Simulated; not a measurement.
Mo$_{2}$H$_{2}$NO$_{2}$:
```
CELL_PARAMETERS angstrom
      2.79891     0.00000     0.00000
     -1.39946     2.42393     0.00000
      0.00000     0.00000    42.00000
ATOMIC_POSITIONS crystal
  H  0.33333 0.66667 0.40820
  O  0.33333 0.66667 0.43122
  Mo 0.66667 0.33333 0.46541
  N  0.00000 0.00000 0.50000
  Mo 0.33333 0.66667 0.53459
  O  0.66667 0.33333 0.56878
  H  0.66667 0.33333 0.59180
```
The layer is periodic in x and y and isolated along z.

Relaxed with r²SCAN+D4. Special points in fractions of this cell's reciprocal vectors: Γ (0.000, 0.000, 0.000); M (0.500, 0.000, 0.000); K (0.333, 0.333, 0.000).

List the band energies nearest the Fermi level at these points for plane-wave PAW r²SCAN+D4 with spin–orbit coupling.

In eV from the Fermi level; about four levels below and three above (degenerate sets whole), none deeper than 8.9 eV; points with the same levels are listed once.

```csv
k,below,above
Γ,-0.12 -0.12 -0.10 -0.10,1.17 1.17 1.26 1.26
M,-4.11 -4.11 -2.75 -2.75,1.59 1.59 1.74 1.74
K,-0.46 -0.46 -0.20 -0.20,1.14 1.14 1.15 1.15
```

Space group P-3m1 (M2XT2 MXene (fcc sites)-type). The layer was typed in or built on a layer type; whether it exists free-standing was not checked. Symmetry was held in the r²SCAN+D4 relaxation; its stability against distortions is not shown here. The workflow began spin-polarised and lost its moments. No Hubbard U is applied.

Potentials: the later of the program's two PAW sets.
